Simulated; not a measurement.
## Map of one atom of the cell for SiS2 (SiS2 type, space group Ibam)

SiS2 (SiS2 type, space group Ibam), relaxed with PBE

```
SiS2
1.0
   -3.18287     5.56346     2.79635
    3.18287    -5.56346     2.79635
    3.18287     5.56346    -2.79635
S Si
4 2
Direct
  0.89640   0.81848   0.71488
  0.39640   0.68152   0.07792
  0.60360   0.31848   0.92208
  0.10360   0.18152   0.28512
  0.75000   0.75000   0.00000
  0.25000   0.25000   0.00000
```

In this cell atom 2 (S, nearest neighbour Si at 2.149 Å; its periodic images, 5.6 Å or more away, move with it) is moved by u·(1.000, 0.000, 0.000) + v·(0.000, 0.000, 1.000); the rest is frozen.

Method: PBE (plane waves to 420 eV, PAW, scalar-relativistic). k mesh 6×6×6 (Γ-centred), Fermi-Dirac smearing 0.05 eV. Energies are smeared free energies. Points where atoms come too close for the PAW data are left out (x in tables, blank in figures). Fu and Fv are the components of the force on the atom. SiS2 was relaxed with its symmetry unable to fall. This is the chain structure of real SiS2, but PBE without a dispersion correction barely binds the chains to each other: relaxation swelled the cell from 24.9 to 33.0 Å³ per atom, so the chains lie too far apart. The zero of ΔE is the undisplaced structure. Axes are in Å.

ΔE (eV/cell), with u across and v down:

```csv
v \ u,-0.710,-0.355,0.000,0.355,0.710
-0.710,x,x,2.687,1.705,2.421
-0.355,x,2.208,0.696,0.854,1.993
0.000,2.431,0.660,0.000,0.558,1.849
0.355,x,2.208,0.696,0.854,1.993
0.710,x,x,2.687,1.705,2.421
```

Fu (eV/Å), with u across and v down:

| v \ u | -0.710 | -0.355 | 0.000 | 0.355 | 0.710 |
|---|---|---|---|---|---|
| -0.710 | x | x | 6.59 | -0.31 | -3.17 |
| -0.355 | x | 6.79 | 1.69 | -2.21 | -3.87 |
| 0.000 | 5.81 | 3.69 | 0.00 | -2.89 | -4.12 |
| 0.355 | x | 6.79 | 1.69 | -2.21 | -3.87 |
| 0.710 | x | x | 6.59 | -0.31 | -3.17 |

Key numbers:

| Item | Result |
|---|---|
| Lowest place on the grid | u = 0.000 Å, v = 0.000 Å (0 meV/cell) |

(For displaced atoms, the force is minus the slope of the energy, and its curvature is a force constant, which sets phonon frequencies.)
